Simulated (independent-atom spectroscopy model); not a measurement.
# Ti₅S₈: neutron scattering length density

Material: Ti₅S₈, density 3.492 g/cm³ (from a DFT-relaxed cell). Calculated from tabulated bound coherent scattering lengths (real part) and cross sections, with absorption scaled as 1/v; nuclear scattering only.

Wavelength 4 Å.

```
Scattering length density                                : 0.251 × 10⁻⁶ Å⁻²
Critical q                                               : 0.00355 Å⁻¹
Absorption coefficient                                   : 0.327 cm⁻¹
Incoherent coefficient                                   : 0.0611 cm⁻¹
N × coherent cross section (no crystal structure)        : 0.0660 cm⁻¹
1/e length, absorption and incoherent                    : 25.8 mm
X-ray scattering length density at Cu Kα (rₑNΣf₁, Henke) : 28.9 × 10⁻⁶ Å⁻²
```
